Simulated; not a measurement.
**CmPt₂ (MgCu2-type structure)**

Method: PBE with spin–orbit coupling; two-component spinors; PAW, 420 eV, Γ-centred 6×6×6 mesh, 0.05 eV Gaussian smearing. The datasets are the program's generated set soft_2.

```
CELL_PARAMETERS angstrom
0.00000 3.86284 3.86284
3.86284 0.00000 3.86284
3.86284 3.86284 0.00000
ATOMIC_POSITIONS crystal
Cm 0.75000 0.75000 0.75000
Cm 0.50000 0.50000 0.50000
Pt 0.12500 0.12500 0.12500
Pt 0.62500 0.12500 0.12500
Pt 0.12500 0.62500 0.12500
Pt 0.12500 0.12500 0.62500
```

The start was a prototype's sites filled with these elements; the Crystallography Open Database holds the compound in this structure.

Magnetic state: ferromagnetic, site spin moments Cm 5.80 μB, along [001] (Cartesian), which lowers the symmetry.

**Question.** Which orbitals carry the states at the Fermi level, and how many states are there?

**Answer.** Within 0.1 eV of it: Pt 5d 35 %, Cm 6d 33 %, Cm 5f 17 % (shares among the projected shells; no valence p shell of Pt is among them; no valence p shell of Cm is among them). The Fermi level sits on a steep edge: the density of states is 1.9, 2.4 and 3.5 states/eV per cell at −0.1, 0 and +0.1 eV.

Density of states (tetrahedra, averaged over 0.3 eV; states/eV per cell of 6 atoms; energy in eV from the Fermi level; projections on Löwdin-orthogonalised atomic orbitals, summed over sites):

```csv
E,total,Pt 5d,Cm 5f j=7/2,Cm 5f j=5/2,Cm 6d,Pt 6s
-7.60,1.0,0.3,0.0,0.0,0.0,0.5
-7.30,1.5,0.5,0.0,0.0,0.1,0.7
-7.00,1.4,0.5,0.0,0.0,0.1,0.6
-6.70,1.2,0.5,0.0,0.0,0.1,0.5
-6.40,0.8,0.5,0.0,0.0,0.1,0.1
-6.10,4.9,2.9,0.0,0.0,0.7,0.9
-5.80,6.0,3.9,0.0,0.0,0.7,0.9
-5.50,7.5,5.6,0.1,0.1,0.6,0.6
-5.20,7.8,6.0,0.1,0.1,0.6,0.5
-4.90,11.3,9.7,0.1,0.1,0.6,0.4
-4.60,9.9,8.5,0.1,0.1,0.6,0.3
-4.30,9.7,7.9,0.1,0.2,0.7,0.5
-4.00,7.6,5.7,0.2,0.3,0.7,0.4
-3.70,9.0,6.0,0.3,0.9,0.9,0.6
-3.40,13.6,6.6,1.0,4.1,0.9,0.5
-3.10,17.0,6.2,2.1,7.2,0.9,0.3
-2.80,14.6,5.7,2.4,5.0,0.8,0.4
-2.50,16.1,6.1,4.1,4.5,0.8,0.3
-2.20,14.3,6.9,4.3,2.0,0.6,0.2
-1.90,11.8,6.1,4.0,0.7,0.5,0.2
-1.60,9.9,7.0,1.6,0.4,0.6,0.2
-1.30,6.9,5.5,0.5,0.2,0.4,0.1
-1.00,3.3,2.5,0.1,0.1,0.4,0.1
-0.70,3.4,2.1,0.1,0.1,0.6,0.1
-0.40,6.2,3.4,0.3,0.2,1.1,0.2
-0.10,2.3,1.0,0.1,0.1,0.6,0.0
0.20,4.5,0.9,0.7,0.7,1.1,0.1
0.50,6.8,1.2,1.8,2.6,0.8,0.1
0.80,11.6,1.1,4.5,4.3,1.2,0.1
1.10,14.6,1.5,7.2,3.1,2.3,0.1
1.40,14.0,1.4,7.4,1.7,2.8,0.2
1.70,11.6,1.5,6.0,0.6,2.8,0.3
2.00,6.9,1.5,1.3,0.2,2.9,0.5
```

Of the 7.19 f electrons on Cm, 3.92 have j = 5/2 and 3.27 have j = 7/2, a share of 55 % in j = 5/2. Without spin–orbit coupling the share would be 6/14 = 43 %, in the jj limit 83 %, so the shell stands 29 % of the way to jj coupling; exchange, which aligns spins across both levels, holds it back.

Without a U the 5f levels of Cm lie too near the Fermi level, so their share of the states there, and what hangs on it, is overstated. Site moments are of spin, integrated over Gaussian weights of 0.5 Å, which gives about a tenth less on f atoms than spheres do. No antiparallel order was tried.

The open shells may stand above their lowest state.

On the Cm 5f shell the spin moment is 6.38 μB and the orbital moment 0.26 μB, parallel to it, 6.64 μB net (projected on atomic orbitals, along the moments' axis). The relaxed cell is 4 % larger in volume than the cell of this structure in the Crystallography Open Database (18.47 Å³/atom, 1973).

The run behind this (6 atoms in its input, 3 SCF iterations) took 64 s of wall time on 8 threads (processor not recorded). The program was a development build.
